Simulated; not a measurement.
YbNi2:
```yaml
crystal:
  lattice:
    - [0.00000, 3.52644, 3.52644]
    - [3.52644, 0.00000, 3.52644]
    - [3.52644, 3.52644, 0.00000]
  atoms:
    - { symbol: Ni, position: [0.12500, 0.12500, 0.12500], spin: 0.3 }
    - { symbol: Ni, position: [0.62500, 0.12500, 0.12500], spin: 0.3 }
    - { symbol: Ni, position: [0.12500, 0.12500, 0.62500], spin: 0.3 }
    - { symbol: Ni, position: [0.12500, 0.62500, 0.12500], spin: 0.3 }
    - { symbol: Yb, position: [0.50000, 0.50000, 0.50000], spin: 0.1 }
    - { symbol: Yb, position: [0.75000, 0.75000, 0.75000], spin: 0.1 }
```

Relaxed with r²SCAN. Special points in fractions of this cell's reciprocal vectors: Γ (0.000, 0.000, 0.000); X (0.500, 0.000, 0.500); U (0.625, 0.250, 0.625); K (0.375, 0.375, 0.750); L (0.500, 0.500, 0.500); W (0.500, 0.250, 0.750).

Task: List the band energies nearest the Fermi level at these points for plane-wave PAW r²SCAN.

Result: In eV from the Fermi level; about four levels below and three above (degenerate sets whole), none deeper than 8.9 eV; points with the same levels are listed once.

```tsv
k	below	above
Γ ↑	-0.20 -0.20 -0.20 -0.14 -0.14	0.51 0.51 0.51
X ↑	-0.45 -0.45 -0.39 -0.39	0.33 0.33 1.66 1.66
U ↑	-0.44 -0.43 -0.42 -0.39 -0.24	0.79 1.49 2.63
L ↑	-0.42 -0.41 -0.41 -0.20	1.17 1.46 1.46
W ↑	-0.41 -0.41 -0.01 -0.01	2.37 2.37 3.04 3.04
Γ ↓	-0.21 -0.21 -0.21 -0.18 -0.18 -0.18	0.41 0.41 0.41 0.42 0.42 0.42
X ↓	-0.23 -0.23 -0.19 -0.19	0.46 0.46 1.92 1.92
U ↓	-0.18 -0.16 -0.15 -0.14	0.04 0.86 1.75
L ↓	-0.25 -0.24 -0.24 -0.11 -0.10 -0.10	0.41 1.21 1.74 1.74
W ↓	-0.15 -0.15 -0.10 -0.10	0.22 0.22 2.50 2.50
```

Space group Fd-3m (cubic Laves (MgCu2 type)). The workflow started from an entry of the Crystallography Open Database (COD). Its standing as an ambient phase is unchecked. The cell was relaxed with r²SCAN under the symmetry of its start; whether a distortion lowers the energy is not shown. Spin order of the final state: ferromagnetic, the only order run, not a proven ground state. The 4f shell is in the valence, and the state reached may lie above the lowest one. Other orbital occupations within this spin state were not tried. No Hubbard U is applied. Scalar-relativistic: spin–orbit coupling is off unless named, which matters more the heavier the elements.

Potentials: the later of the program's two PAW sets.
